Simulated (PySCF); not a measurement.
## C2H6Bi+ (SMILES [CH3][Bi+][CH3]): properties at several levels of theory

**Molecular properties.** Highest occupied level: -14.15 eV (CAM-B3LYP/def2-TZVPD, PySCF) [1]. Highest occupied level: -11.90 eV (PBE/def2-TZVPD, PySCF) [1]. Highest occupied level: -12.14 eV (r2SCAN/def2-TZVPD, PySCF) [2]. Mean static polarisability: 62.1 bohr³ (CAM-B3LYP/def2-TZVPD, PySCF) [1]. Mean static polarisability: 63.5 bohr³ (PBE/def2-TZVPD, PySCF) [1]. Mean static polarisability: 61.6 bohr³ (r2SCAN/def2-TZVPD, PySCF) [2]. Orbital gap: 5.78 eV (CAM-B3LYP/def2-TZVPD, PySCF) [1]. Orbital gap: 1.77 eV (PBE/def2-TZVPD, PySCF) [1]. Orbital gap: 2.20 eV (r2SCAN/def2-TZVPD, PySCF) [2].

[1] gas phase, geometry B3LYP-D3(BJ)/def2-SVP. [2] gas phase, geometry PBE0-D3(BJ)/def2-SVP.

Levels differ between rows, so values are not all on one footing.
